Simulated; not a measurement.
Input:

Input:
```yaml
crystal:
  lattice:
    - [5.4753770493, 3.1612104133, 1.4051337012]
    - [-5.4753770493, 3.1612104133, 1.4051337012]
    - [0.0, -6.3224208267, 1.4051337012]
  atoms:
    - { symbol: C, position: [0.2967808212, 0.5369891525, 0.4168224254] }
    - { symbol: C, position: [0.7032191788, 0.4630108475, 0.5831775746] }
    - { symbol: C, position: [0.4168224254, 0.2967808212, 0.5369891525] }
    - { symbol: C, position: [0.5831775746, 0.7032191788, 0.4630108475] }
    - { symbol: C, position: [0.5369891525, 0.4168224254, 0.2967808212] }
    - { symbol: C, position: [0.4630108475, 0.5831775746, 0.7032191788] }
    - { symbol: C, position: [0.9168224254, 0.0369891525, 0.7967808212] }
    - { symbol: C, position: [0.0831775746, 0.9630108475, 0.2032191788] }
    - { symbol: C, position: [0.7967808212, 0.9168224254, 0.0369891525] }
    - { symbol: C, position: [0.2032191788, 0.0831775746, 0.9630108475] }
    - { symbol: C, position: [0.0369891525, 0.7967808212, 0.9168224254] }
    - { symbol: C, position: [0.9630108475, 0.2032191788, 0.0831775746] }
kpoints:
  mp_grid: { grid: [11, 11, 11] }
basis: { xc_grid: 2 }
hamiltonian:
  xc: pbe
  pseudopotentials: { paw: { folder: ./paw }, kind: paw }
scf:
  occupations: { method: gaussian, width: 0.05 }
relax:
  f_tol: 0.01
  max_steps: 60
  cell: { stress_tol: 0.015 }
output: { eigenvalues: true }
```

Output (shortened):

```
Pseudopotential: C, paw, valence charge 4
Functional definition: PBE
Crystal: 12 atoms, lattice volume = 145.927 Å³
Basis set: ecut = 420 eV, 2849 PW (Γ), exchange–correlation on 90×90×90 points (8 copies of the dense FFT grid, shifted against one another)
Bands: 36, of which v1, the nominal top of the filled ones, is band 24 counted from 1 (23 counted from 0)
Symmetry: 12 space group operations
Space group: R-3c (ITA 167), of the structure as read, at distance tolerance 5.3e-5 Å
k-points: 146 of 1331
SCF 1 converged in 8 iterations: F = -2997.435459 eV  dr2 = 2.69e-9
relax step   1: F+E_penalty+E_count = -2997.43545945 eV  Δ(F+E_penalty+E_count) = +0.000e0 eV  max|allowed force component| = 8.468e-3 eV/Å  Δτ_max = 0.0000 Å  P = +0.024 GPa  Ω = 145.927 Å³  (8 SCF iters, dr2 threshold 1.00e-7 eV, accepted)
Crystal: 12 atoms, lattice volume = 146.306 Å³
SCF 2 converged in 6 iterations: F = -2997.434973 eV  dr2 = 1.58e-10
relax step   2: F+E_penalty+E_count = -2997.43497266 eV  Δ(F+E_penalty+E_count) = +4.868e-4 eV  max|allowed force component| = 5.369e-3 eV/Å  Δτ_max = 0.0018 Å  P = +0.016 GPa  Ω = 146.306 Å³  energy of the carried Pulay correction = -5.849e-4 eV  (6 SCF …
Crystal: 12 atoms, lattice volume = 147.095 Å³
Basis set: ecut = 420 eV, 2885 PW (Γ), exchange–correlation on 90×90×90 points (8 copies of the dense FFT grid, shifted against one another)
the search or the solves at the SCF's close seem to have found levels that the self-consistency loop had missed (the run counts 1) …
SCF 3 converged in 6 iterations: F = -2997.433835 eV  dr2 = 6.42e-10
relax step   3: F+E_penalty+E_count = -2997.43383495 eV  Δ(F+E_penalty+E_count) = +1.138e-3 eV  max|allowed force component| = 2.393e-3 eV/Å  Δτ_max = 0.0036 Å  P = +0.006 GPa  Ω = 147.095 Å³  energy of the carried Pulay correction = -1.801e-3 eV  (6 SCF …
Crystal: 12 atoms, lattice volume = 147.095 Å³
SCF 4 converged in 5 iterations: F = -2997.435733 eV  dr2 = 7.38e-12
relax step   4: F+E_penalty+E_count = -2997.43573271 eV  Δ(F+E_penalty+E_count) = -1.898e-3 eV  max|allowed force component| = 2.395e-3 eV/Å  Δτ_max = 0.0000 Å  P = +0.027 GPa  Ω = 147.095 Å³  stress off target by 3.38e-2 GPa  SCF on the basis re-selected at …
Crystal: 12 atoms, lattice volume = 147.905 Å³
Basis set: ecut = 420 eV, 2897 PW (Γ), exchange–correlation on 90×90×90 points (8 copies of the dense FFT grid, shifted against one another)
SCF 5 converged in 6 iterations: F = -2997.434570 eV  dr2 = 6.81e-10
relax step   5: F+E_penalty+E_count = -2997.43457044 eV  Δ(F+E_penalty+E_count) = +1.162e-3 eV  max|allowed force component| = 2.722e-3 eV/Å  Δτ_max = 0.0036 Å  P = +0.005 GPa  Ω = 147.905 Å³  energy of the carried Pulay correction = -1.240e-3 eV  (6 SCF …
Crystal: 12 atoms, lattice volume = 147.992 Å³
SCF 6 converged in 6 iterations: F = -2997.434440 eV  dr2 = 7.28e-12
relax step   6: F+E_penalty+E_count = -2997.43444030 eV  Δ(F+E_penalty+E_count) = +1.301e-4 eV  max|allowed force component| = 8.977e-4 eV/Å  Δτ_max = 0.0004 Å  P = +0.000 GPa  Ω = 147.992 Å³  energy of the carried Pulay correction = -1.374e-3 eV  (6 SCF iters, accepted)
Crystal: 12 atoms, lattice volume = 147.992 Å³
SCF 7 converged in 5 iterations: F = -2997.435857 eV  dr2 = 3.66e-12
relax step   7: F+E_penalty+E_count = -2997.43585717 eV  Δ(F+E_penalty+E_count) = -1.417e-3 eV  max|allowed force component| = 8.988e-4 eV/Å  Δτ_max = 0.0000 Å  P = +0.016 GPa  Ω = 147.992 Å³  stress off target by 2.05e-2 GPa  SCF on the basis re-selected at …
Crystal: 12 atoms, lattice volume = 148.430 Å³
SCF 8 converged in 6 iterations: F = -2997.435224 eV  dr2 = 1.98e-10
relax step   8: F+E_penalty+E_count = -2997.43522397 eV  Δ(F+E_penalty+E_count) = +6.332e-4 eV  max|allowed force component| = 1.715e-4 eV/Å  Δτ_max = 0.0019 Å  P = +0.007 GPa  Ω = 148.430 Å³  energy of the carried Pulay correction = -6.740e-4 eV  (6 SCF …
Crystal: 12 atoms, lattice volume = 148.899 Å³
Basis set: ecut = 420 eV, 2909 PW (Γ), exchange–correlation on 90×90×90 points (8 copies of the dense FFT grid, shifted against one another)
SCF 9 converged in 7 iterations: F = -2997.434508 eV  dr2 = 5.67e-12
relax step   9: F+E_penalty+E_count = -2997.43450758 eV  Δ(F+E_penalty+E_count) = +7.164e-4 eV  max|allowed force component| = 2.448e-4 eV/Å  Δτ_max = 0.0021 Å  P = +0.002 GPa  Ω = 148.899 Å³  energy of the carried Pulay correction = -1.405e-3 eV  (7 SCF iters, accepted)
Crystal: 12 atoms, lattice volume = 148.899 Å³
SCF 10 converged in 5 iterations: F = -2997.435953 eV  dr2 = 3.54e-12
relax step  10: F+E_penalty+E_count = -2997.43595349 eV  Δ(F+E_penalty+E_count) = -1.446e-3 eV  max|allowed force component| = 2.624e-4 eV/Å  Δτ_max = 0.0000 Å  P = +0.010 GPa  Ω = 148.899 Å³  stress off target by 1.35e-2 GPa  SCF on the basis re-selected at …
SCF converged after 5 iterations
Stability not checked: this state was not tested for a lower state beside it, because too few of the mixer's solves of this state at the end of the SCF gave a …
Free energy (F): -2997.435953 eV
Harris-Foulkes:  -2997.435953 eV  (|F-HF|=0.00e0)
Internal energy: -2997.432337 eV  (E = F + TS)
E sigma→0 (E₀):  -2997.434145 eV
Entropy (-TS):   -0.003616 eV (-0.301 meV/atom)
Fermi energy:    2.841929 eV
--- Per-component energies (eV) ---
  E_band       = -252.333110
  E_kinetic    = 1046.106686
  E_local      = -3549.234615  (includes V_loc(G=0)·N_el)
  E_nonlocal   = 282.569405
  E_hartree    = 1372.967660
  E_xc         = -557.785125
  E_vxc        = -686.570820  (∫ρ·V_xc dr)
  E_paw        = -1198.664507  (= ΣΔE_a)
  E_vpaw       = -91.139357  (= ΣTr[D̂ρ^β])
  E_aug_tail   = 0.000213  (compensation charges beyond the density's cutoff)
  E_ewald      = -393.392055
  E_smearing   = -0.003616  (= −TS)
  E_closure    =  0.000000  (closes the sum)
  Σ components = -2997.435953   (vs F -2997.435953, Δ=0.00e0)
--- Forces (eV/Å), atoms counted from 1 ---
  atom   1  C     -0.00026238    -0.00006628    -0.00020341
  atom   2  C      0.00026238     0.00006628     0.00020341
  atom   3  C      0.00018859    -0.00019409    -0.00020341
  atom   4  C     -0.00018859     0.00019409     0.00020341
  atom   5  C      0.00007379     0.00026037    -0.00020341
  atom   6  C     -0.00007379    -0.00026037     0.00020341
  atom   7  C     -0.00007379     0.00026037    -0.00020341
  atom   8  C      0.00007379    -0.00026037     0.00020341
  atom   9  C     -0.00018859    -0.00019409    -0.00020341
  atom  10  C      0.00018859     0.00019409     0.00020341
  atom  11  C      0.00026238    -0.00006628    -0.00020341
  atom  12  C     -0.00026238     0.00006628     0.00020341
  max |Σ_I F_I| component: 1.33e-18 eV/Å
--- Stress (GPa, compression-positive) ---
        0.013509       0.000000       0.000000
        0.000000       0.013509       0.000000
        0.000000       0.000000       0.002899
  P = ⅓ Tr σ = 0.0100 GPa (0.100 kbar)
--- Band table (eV; the first three rows and the last of 146) ---
  k-point 0: bands = ["-17.3844", "-13.3886", "-13.3886", "-12.0130", "-10.4207", "-9.1018", "-9.1018", "-8.0326", "-8.0326", "-6.0083", "-6.0083", "-5.1205", "-3.3232", "-3.3232", "-3.2409", "-2.8677", "-2.8677", "-0.3682", "0.5255", "0.9191", "0.9579", …
  k-point 1: bands = ["-17.3317", "-13.3418", "-13.3411", "-12.4966", "-9.8765", "-9.3498", "-9.3469", "-7.9784", "-7.9783", "-5.7202", "-5.7196", "-5.0870", "-3.7911", "-3.7835", "-3.1884", "-2.4804", "-2.4762", "-0.4365", "0.3738", "0.7586", "0.9916", …
  k-point 2: bands = ["-17.1739", "-13.3115", "-13.2015", "-13.1989", "-9.9055", "-9.8982", "-8.8862", "-7.8269", "-7.8236", "-5.0401", "-5.0382", "-4.9989", "-4.4546", "-4.4382", "-3.0314", "-2.0520", "-2.0487", "-0.6466", "-0.0402", "0.3365", "1.0729", …
  k-point 145: bands = ["-16.0762", "-15.5137", "-12.2401", "-12.2352", "-11.7406", "-11.7356", "-6.8055", "-6.7932", "-6.3066", "-6.2933", "-5.8099", "-5.1359", "-2.6131", "-2.6121", "-2.0663", "-2.0654", "-2.0156", "-1.5444", "-1.4461", "-1.4086", "1.3380", …
--- Relaxed structure (7 steps of the walk, 7 accepted, 3 SCFs on fresh bases) ---
  F+E_penalty+E_count = -2997.43595349 eV   max|allowed force component| = 2.624e-4 eV/Å   (the final SCF, on the basis selected at the relaxed cell)
  cell:  # Å, volume = 148.8992 Å³
    - [5.530562518476584, 3.193071758795842, 1.4052807116324475]
    - [-5.530562518476584, 3.193071758795842, 1.4052807116324475]
    - [9.670452025169782e-19, -6.386143517641689, 1.4052807115188262]
  atoms:
    - { symbol: C, position: [0.29799625460992896, 0.5357799490618674, 0.4168862161566514] }
    - { symbol: C, position: [0.7020037453900713, 0.4642200509381329, 0.5831137838433488] }
    - { symbol: C, position: [0.41688621615665145, 0.29799625460992896, 0.5357799490618675] }
    - { symbol: C, position: [0.5831137838433487, 0.7020037453900712, 0.46422005093813284] }
    - { symbol: C, position: [0.5357799490618673, 0.41688621615665145, 0.2979962546099289] }
    - { symbol: C, position: [0.4642200509381327, 0.5831137838433486, 0.7020037453900712] }
    - { symbol: C, position: [0.9168862161566516, 0.035779949061867544, 0.797996254609929] }
    - { symbol: C, position: [0.08311378384334872, 0.9642200509381329, 0.20200374539007124] }
    - { symbol: C, position: [0.7979962546099291, 0.9168862161566514, 0.035779949061867544] }
    - { symbol: C, position: [0.20200374539007113, 0.08311378384334861, 0.9642200509381327] }
    - { symbol: C, position: [0.03577994906186721, 0.797996254609929, 0.9168862161566514] }
    - { symbol: C, position: [0.9642200509381328, 0.20200374539007115, 0.08311378384334872] }
```

Cost: roughly 13 core-minutes on shared cores.

The start of the workflow was typed in or built on a structure type; neither database checked (COD, Materials Project) lists it. It is not the phase usual at ambient conditions (space group No. 194, 227). The cell was relaxed with PBE under the symmetry of its start; its stability against distortions is not shown here. The structure is a bundle of very narrow (3,0) carbon nanotubes along the c axis. Between the tubes dispersion forces matter, and plain PBE lacks them, so the spacing of the tubes and the cell volume are not reliable. The sideways stiffness is also so small that the volume depends noticeably on the stress tolerance. The bonds within a tube are far less affected.

Potentials: the earlier of the program's two PAW sets.

The program is a plane-wave DFT code.
